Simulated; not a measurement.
How far is this TiSi₄Mo from the hull?

Method: DFT PBE, scalar-relativistic, plane waves, PAW. All cells share a 420 eV cutoff and Γ-centred k meshes spaced at most about 0.3 Å⁻¹ (about 0.25 or finer for metals, 2π included). No spin polarisation.

The zero of energy is the elements' standard structures at the same level; no fitted shifts are applied.

These are static total energies at zero pressure.

The competitors are the elements and 14 reference phases of this chemical system (from databases or known types, among them Si2Mo, Si2Mo3, Si3Mo5, SiMo, SiMo3, Ti3Si, Ti5Si, Ti5Si3), relaxed at the same level; other known phases may be missing.

The candidate was reached from: Ti/Mo ordered on a cell of TiSi2.

```cif
data_structure
_symmetry_space_group_name_H-M 'Amm2'
_symmetry_Int_Tables_number 38
_cell_length_a 3.5686
_cell_length_b 3.4886
_cell_length_c 13.7768
_cell_angle_alpha 90.000
_cell_angle_beta 90.000
_cell_angle_gamma 90.000
_cell_volume 171.51
loop_
_atom_site_label
_atom_site_type_symbol
_atom_site_symmetry_multiplicity
_atom_site_Wyckoff_symbol
_atom_site_fract_x
_atom_site_fract_y
_atom_site_fract_z
_atom_site_occupancy
Ti1 Ti 2 b 0.50000 0.50000 0.39275 1
Si1 Si 2 b 0.50000 0.50000 0.05567 1
Si2 Si 2 a 0.00000 0.00000 0.43706 1
Si3 Si 2 b 0.50000 0.00000 0.25048 1
Si4 Si 2 a 0.00000 0.50000 0.25356 1
Mo1 Mo 2 a 0.00000 0.00000 0.11048 1
```

Problem. Into what would it decompose?

Solution. Its formation energy is -0.330 eV/atom. The lowest competing mixture at this composition is this:

| phase | space group | source | share of atoms | ΔE_f (eV/atom) |
| --- | --- | --- | --- | --- |
| Si2Mo | I4/mmm (No. 139) | COD | 0.5000 | -0.494 |
| TiSi2 | Cmcm (No. 63) | Materials Project | 0.5000 | -0.566 |

The mixture lies at -0.530 eV/atom, and the candidate lies 0.20 eV/atom above it. The candidate matches no cell in the subsets of the Crystallography Open Database and the Materials Project at hand. The margin is far too high for a likely synthesis. 
